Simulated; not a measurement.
## AlSn: what changed settings do

All trials start from this input:

```yaml
crystal:
  lattice:
    - [4.1981056157, 0.0, 0.0]
    - [-2.0990528078, 3.6356661109, 0.0]
    - [0.0, 0.0, 3.306847]
  atoms:
    - { symbol: Al, position: [0.0, 0.0, 0.0] }
    - { symbol: Sn, position: [0.33333333, 0.66666667, 0.5] }
basis:
  ecutwfc: 420
kpoints:
  mp_grid: { grid: [6, 6, 4] }
hamiltonian:
  xc: pbe
scf:
  occupations: { method: gaussian, width: 0.1 }
output:
  forces: true
  stress: true
  eigenvalues: true
```

Command:

```bash
dft run input.yaml --threads 1 --pin off --max-ram 1331MiB --backend cpu --events-out ev --progress --plain --runs-dir out
```

The run converges in 7 SCF iterations on 21 irreducible k-points: pressure 1.15 GPa, no gap. Time: 2.8 s on 1 thread of Arm Neoverse N1, on a shared host, peak memory 0.35 GiB.

The inputs are trials, many of them unsound on purpose. Their numbers show the effect of the settings and aren't properties of the material. Each trial's input is given as a difference from the reference's; energies are extrapolated to zero smearing where there is one, and pressure is positive in compression.

Trial 1 (strained):

```diff
 crystal:
   lattice:
-    - [4.1981056157, 0.0, 0.0]
-    - [-2.0990528078, 3.6356661109, 0.0]
-    - [0.0, 0.0, 3.306847]
+    - [4.3142590004, 0.2017907656, 0.1812481593]
+    - [-1.9823735709, 3.4540707751, 0.1505757548]
+    - [0.1427691409, 0.2193850934, 3.3837598558]
 basis:
-  ecutwfc: 420
+  ecutwfc: "10 Ha"
 kpoints:
-  mp_grid: { grid: [6, 6, 4] }
+  mp_grid: { grid: [5, 1, 4] }
 hamiltonian:
-  xc: pbe
+  xc: pw92
 scf:
-  occupations: { method: gaussian, width: 0.1 }
+  occupations: { method: fermi_dirac, width: "3000 K" }
+  mixing: { algorithm: msr1, preconditioner: ldos }
+  initial_density: { chi_scale: 0, normalization: atom }
+  max_iter: 63
```

The run converges in 7 SCF iterations on 11 irreducible k-points: pressure 2.09 GPa, largest force 0.951 eV/Å, no gap. It took 1.3 s. It warns that the cutoff lies under the recommended one, 420 eV for these potentials.

Trial 2:

```diff
 basis:
-  ecutwfc: 420
+  ecutwfc: 650
 hamiltonian:
-  xc: pbe
+  xc: revpbe
```

The run converges in 7 SCF iterations on 21 irreducible k-points: pressure 2.05 GPa, no gap. It took 5.5 s.

Trial 3:

```diff
 crystal:
   lattice:
-    - [4.1981056157, 0.0, 0.0]
-    - [-2.0990528078, 3.6356661109, 0.0]
-    - [0.0, 0.0, 3.306847]
+    - [4.4362297448, 0.0, 0.0]
+    - [-2.2181148724, 3.8418876561, 0.0]
+    - [0.0, 0.0, 3.4944173316]
   atoms:
-    - { symbol: Al, position: [0.0, 0.0, 0.0] }
+    - { symbol: Al, position: [0.0, 0.0, 0.0], spin: -0.5 }
 basis:
-  ecutwfc: 420
+  ecutwfc: "8 Ha"
 kpoints:
-  mp_grid: { grid: [6, 6, 4] }
+  mp_grid: { kspacing: 0.47 }
+  band_path: { path: [[0, 0, 0], [0.5, 0, 0], [0.5, 0.5, 0.5]], npoints: 8 }
 hamiltonian:
-  xc: pbe
+  xc: pbesol
+  dispersion: d3bjatm
 scf:
-  occupations: { method: gaussian, width: 0.1 }
+  occupations: { method: tetrahedron_uncorrected }
+  lower_state_search: "off"
+  n_extra_bands: 0
+  max_iter: 100
 output:
+  populations: true
+magnetization:
+  spin_polarized: true
```

The program refuses the input:

```text
Error: inconsistent input (scf.n_extra_bands, scf.occupations.method): n_bands = 9 leaves no empty band above the 9 bands per channel that the deck's 17 electrons occupy, and the occupations search for the Fermi level (a smearing at a finite width, or tetrahedra): a level found among occupied bands alone can fill a metal as an insulator …
```

Next try, with these keys changed back:

```diff
 scf:
-  n_extra_bands: 0
```

The run converges in 14 SCF iterations on 12 irreducible k-points: pressure -5.74 GPa (unreliable at so low a cutoff), no gap, cell moment 0.00 μB. It took 4.1 s. It warns that the printed bands weren't solved further after the SCF; that the cutoff lies under the recommended one, 420 eV for these potentials; that the starting moments were lost.

Trial 4:

```diff
 hamiltonian:
-  xc: pbe
+  xc: pbesol
 scf:
+  self_checks: high
```

The run converges in 7 SCF iterations on 21 irreducible k-points: pressure -0.91 GPa, no gap. It took 3.7 s.

Trial 5:

```diff
 basis:
-  ecutwfc: 420
+  ecutwfc: "16 Ry"
 kpoints:
-  mp_grid: { grid: [6, 6, 4] }
+  mp_grid: { grid: [6, 6, 8] }
 hamiltonian:
-  xc: pbe
+  xc: pw92
 output:
-  stress: true
+  stress: false
```

The run converges in 6 SCF iterations on 35 irreducible k-points: no gap. It took 1.8 s. It warns that the cutoff lies under the recommended one, 420 eV for these potentials.

Trial 6:

```diff
 basis:
-  ecutwfc: 420
+  ecutwfc: 320
 hamiltonian:
-  xc: pbe
+  xc: blyp
```

The run converges in 7 SCF iterations on 21 irreducible k-points: pressure 4.58 GPa, no gap. It took 2.2 s. It warns that the cutoff lies under the recommended one, 420 eV for these potentials.